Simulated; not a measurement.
This cell of hypothetical Sb (diamond) is off equilibrium:

```
Sb
1.0
    0.00000     6.86723     6.86723
    3.43361     3.43361     6.86723
    3.43361     3.43361     0.00000
Sb
4
Cartesian
  5.15042   5.37042   5.15042
  5.15042   8.36404   8.58404
  3.65361   3.43361   3.43361
  3.21361   6.86723   6.86723
```

Method: PBEsol (plane waves to 420 eV, PAW, scalar-relativistic). k mesh 12×12×12 (Γ-centred), Fermi-Dirac smearing 0.05 eV. Compression counts positive. With partly filled bands, energies and forces of such displacements shift with the k mesh and the smearing. Sb was placed on the diamond prototype; in this space group it isn't among the measured cells at hand, so it is a hypothetical phase, unless it forms under other conditions; the measured ambient cells at hand have space group No. 166. Sb was relaxed with its symmetry unable to fall. Spin-orbit coupling is left out, though Sb is heavy.

**Question.** What forces act on the atoms (eV/Å, Cartesian)?

**Answer.** 
| atom | Fx | Fy | Fz |
|---|---|---|---|
| Sb1 | 0.000 | 0.004 | 0.000 |
| Sb2 | 0.000 | -0.004 | 0.000 |
| Sb3 | 0.004 | 0.000 | 0.000 |
| Sb4 | -0.004 | 0.000 | 0.000 |

**Question.** What is the stress tensor (GPa)?

**Answer.** 
```
   -0.7      0.0      0.0
    0.0     -0.7      0.0
    0.0      0.0     -0.6
```
The pressure, a third of the trace, is -0.7 GPa.

(A displaced cell: forces are minus the slopes of the energy, force constants its curvatures, and phonons follow from these.)
